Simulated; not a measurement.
ScTi3N:
```
ScTi3N
1.0
    4.24703     0.00000     0.00000
    0.00000     4.24703     0.00000
    0.00000     0.00000     4.24703
Sc Ti N
1 3 1
Direct
  0.00000   0.00000   0.00000
  0.00000   0.50000   0.50000
  0.50000   0.00000   0.50000
  0.50000   0.50000   0.00000
  0.50000   0.50000   0.50000
```

Relaxed with PBE. Special points in fractions of this cell's reciprocal vectors: Γ (0.000, 0.000, 0.000); X (0.000, 0.500, 0.000); M (0.500, 0.500, 0.000); R (0.500, 0.500, 0.500).

List the band energies nearest the Fermi level at these points for PBE (plane waves, PAW).

In eV from the Fermi level; about four levels below and three above (degenerate sets whole), none deeper than 8.9 eV; points with the same levels are listed once.

```
k                          below           above
-  -----------------------------  --------------
Γ  -2.21 -2.21 -1.50 -1.50 -1.50  1.00 1.00 1.00
X        -0.67 -0.39 -0.39 -0.12  1.00 1.75 1.75
M        -0.42 -0.17 -0.14 -0.14  0.51 0.60 0.60
R        -2.15 -0.78 -0.78 -0.78  0.55 0.55 0.55
```

Space group Pm-3m (anti-perovskite). The start of the workflow was typed in or built on a structure type; neither database checked (COD, Materials Project) lists it. Its standing as an ambient phase is unchecked. Symmetry was held in the PBE relaxation; whether a distortion lowers the energy is not shown. The workflow began spin-polarised and lost its moments.

Potentials: the earlier of the program's two PAW sets.
